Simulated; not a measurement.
Relaxed-ion elastic tensor of BaO$_{2}$ (MoSi2 or CaC2 type, I4/mmm) in GPa (Voigt order), PBEsol in a plane-wave PAW code; density 5.85 g/cm³, 16.03 Å³ per atom.

```
 138  71.1  37.6   0.0   0.0   0.0
71.1   138  37.6   0.0   0.0   0.0
37.6  37.6   147   0.0   0.0   0.0
 0.0   0.0   0.0  31.1   0.0   0.0
 0.0   0.0   0.0   0.0  31.1   0.0
 0.0   0.0   0.0   0.0   0.0  52.2
```

Is the crystal mechanically stable?

Yes: the smallest eigenvalue of C is 31.1 GPa.

Work out the Voigt, Reuss and Hill averages.

K_V = 79.5, K_R = 79.1, K_H = 79.3; G_V = 41.3, G_R = 38.3, G_H = 39.8 GPa.

Give Young's modulus, Poisson's ratio, Pugh's ratio and the universal anisotropy index.

E = 9KG/(3K + G) = 102 GPa; ν = 0.28; K/G = 1.99 (ductile by the Pugh limit of 1.75); A_U = 5G_V/G_R + K_V/K_R − 6 = 0.40.

Estimate the sound speeds and the Debye temperature.

v_l = √((K + 4G/3)/ρ) = 4760 m/s, v_t = √(G/ρ) = 2610 m/s, mean 2910 m/s; Θ = (h/k)(3n/4πV)^(1/3) v_m = 344 K.

Solve the Christoffel equation for the three sound speeds along x, y, z.

Eigenvalues of C_ijkl n_j n_l equal ρv². In km/s, slowest first: x 2.30, 2.99, 4.86; y 2.30, 2.99, 4.86; z 2.30, 2.30, 5.01.

How much does each axis shrink under pressure?

Linear compressibilities β_i = Σ_j S_ij (j = 1 to 3): x 3.9, y 3.9, z 4.8 per TPa.

The first step of the workflow began from a Materials Project structure, measured or hypothetical; the Crystallography Open Database files this formula in space group No. 139, but the cells were not matched. Whether it is the stable phase at ambient conditions was not checked. The PBEsol relaxation kept the symmetry of its start; its stability against distortions is not shown here. Scalar-relativistic: spin–orbit coupling is off unless named, which matters more the heavier the elements.

Potentials: the later of the program's two PAW sets.
